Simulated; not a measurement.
Relaxed hypothetical YbSi$_{2}$ (fluorite):

```yaml
crystal:
  lattice:
    - [0.00000, 3.21591, 3.21591]
    - [3.21591, 0.00000, 3.21591]
    - [3.21591, 3.21591, 0.00000]
  atoms:
    - { symbol: Yb, position: [0.00000, 0.00000, 0.00000] }
    - { symbol: Si, position: [0.25000, 0.25000, 0.25000] }
    - { symbol: Si, position: [0.75000, 0.75000, 0.75000] }
```

The numbers are results of r2SCAN (plane waves to 500 eV, PAW, scalar-relativistic), not measurements. k mesh 10×10×10 (Γ-centred), Fermi-Dirac smearing 0.05 eV. With partly filled bands, energies and forces of such displacements shift with the k mesh and the smearing. The PAW data are the program's earlier set. YbSi2 is run without spin polarisation. YbSi2 was placed on the fluorite prototype; in this space group it isn't among the measured cells at hand, so it is a hypothetical phase, unless it forms under other conditions. YbSi2 was relaxed with its symmetry unable to fall. The f-shell state is unchecked: a lower one may exist.

One atom of the cell was then moved (with its periodic images), all else fixed, and the forces (eV/Å) came out as:

```tsv
atom	Fx	Fy	Fz
Yb1	-0.609	0.609	0.609
Si2	0.356	-0.356	-0.356
Si3	0.253	-0.253	-0.253
```

Problem. Which atom was moved, and by which vector (Å)?

Solution. Yb1, by (0.06, -0.06, -0.06), 0.11 Å in all.

(A displaced cell: forces are minus the slopes of the energy, force constants its curvatures, and phonons follow from these.)
